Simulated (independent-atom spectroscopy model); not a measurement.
Simulated for a thin foil from relativistic binary-encounter-Bethe cross sections with tabulated yields, Coster-Kronig feeding and branching; no absorption or detector response. Only a fixed set of main lines is modelled (Kα, Kβ; from Sc Lℓ, Lη, Lα, Lβ1-4,6,15, Lγ1-3; from Gd Mα and Mβ, which are rough), and Siegbahn partners within 80 eV are merged at their weighted mean. Lines under 0.5 % are left out. Conditions: 300 keV beam, spectrum up to 20 keV.

**Question.** Every element of the compound shows at least one peak. Which elements are present, and in what ratio?

| energy (keV) | relative intensity |
| --- | --- |
| 1.773 | 100.0 |
| 1.834 | 31.6 |
| 1.902 | 2.5 |
| 1.996 | 0.73 |
| 2.016 | 2.5 |
| 2.120 | 0.75 |
| 2.166 | 65.6 |
| 2.257 | 23.6 |
| 2.293 | 65.9 |
| 2.329 | 5.4 |
| 2.367 | 1.6 |
| 2.395 | 23.7 |
| 2.462 | 0.58 |
| 2.467 | 5.3 |
| 2.518 | 2.2 |
| 2.623 | 0.82 |
| 2.664 | 0.80 |
| 2.831 | 0.83 |
| 7.387 | 2.9 |
| 8.391 | 62.0 |
| 8.724 | 0.75 |
| 9.525 | 4.2 |
| 9.612 | 0.69 |
| 9.672 | 28.0 |
| 9.819 | 5.3 |
| 9.960 | 11.0 |
| 11.285 | 5.2 |
| 11.646 | 2.4 |
| 16.521 | 11.6 |
| 16.615 | 22.2 |
| 17.374 | 11.0 |
| 17.479 | 21.0 |
| 18.617 | 5.6 |
| 18.952 | 0.83 |
| 19.601 | 5.4 |
| 19.965 | 0.81 |

In this model the signal per atom, relative to the largest, is 1.00 for the peak at 1.773, 0.656 for the peak at 2.166, 0.659 for the peak at 2.293.

**Answer.** NbMoW. Assignments: 1.773 W Mα1,2, 1.834 W Mβ, 1.902 Nb Lℓ, 1.996 Nb Lη, 2.016 Mo Lℓ, 2.120 Mo Lη, 2.166 Nb Lα1,2, 2.257 Nb Lβ1, 2.293 Mo Lα1,2, 2.329 Nb Lβ3,4, 2.367 Nb Lβ2,15, 2.395 Mo Lβ1, 2.462 Nb Lγ1, 2.467 Mo Lβ3,4, 2.518 Mo Lβ2,15, 2.623 Mo Lγ1, 2.664 Nb Lγ2,3, 2.831 Mo Lγ2,3, 7.387 W Lℓ, 8.391 W Lα1,2, 8.724 W Lη, 9.525 W Lβ4, 9.612 W Lβ6, 9.672 W Lβ1, 9.819 W Lβ3, 9.960 W Lβ2,15, 11.285 W Lγ1, 11.646 W Lγ2,3, 16.521 Nb Kα2, 16.615 Nb Kα1, 17.374 Mo Kα2, 17.479 Mo Kα1, 18.617 Nb Kβ1,3, 18.952 Nb Kβ2, 19.601 Mo Kβ1,3, 19.965 Mo Kβ2. Intensity over signal per atom gives W 100.0/1.00 ≈ 100, Nb 65.6/0.656 ≈ 100, Mo 65.9/0.659 ≈ 100, in the ratio 1 : 1 : 1.
